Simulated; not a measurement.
Data:

Te2Mo:
```
Te2Mo
1.0
   -2.59388     2.59388     7.14117
    2.59388    -2.59388     7.14117
    2.59388     2.59388    -7.14117
Mo Te
2 4
Direct
  0.50000   0.50000   0.00000
  0.25000   0.75000   0.50000
  0.30678   0.30678   0.00000
  0.05678   0.55678   0.50000
  0.44322   0.94322   0.50000
  0.69322   0.69322   0.00000
```

This is the PBE-relaxed structure.

Task: All from DFT-PBE with PAW potentials, unless another level is named. Estimate the electronic character.

Result: metallic (no gap).

Task: And the formation energy from the elements (no fitted shifts)?

Result: 0.26 eV/atom.

Task: And the density of states at the Fermi level?

Result: 0.78 states/eV per atom (mean over ±0.08 eV).

Space group I4_1/amd. The cell is a constructed one: a structure type filled with these elements; neither database checked (COD, Materials Project) lists it. It is not the phase usual at ambient conditions (space group No. 194). The cell was relaxed with PBE under the symmetry of its start; its stability against distortions is not shown here. No spin polarisation was allowed. The references are the lowest solids computed at this level, not always the standard phases. Scalar-relativistic: spin–orbit coupling is off unless named, which matters more the heavier the elements.

Potentials: the later of the program's two PAW sets.
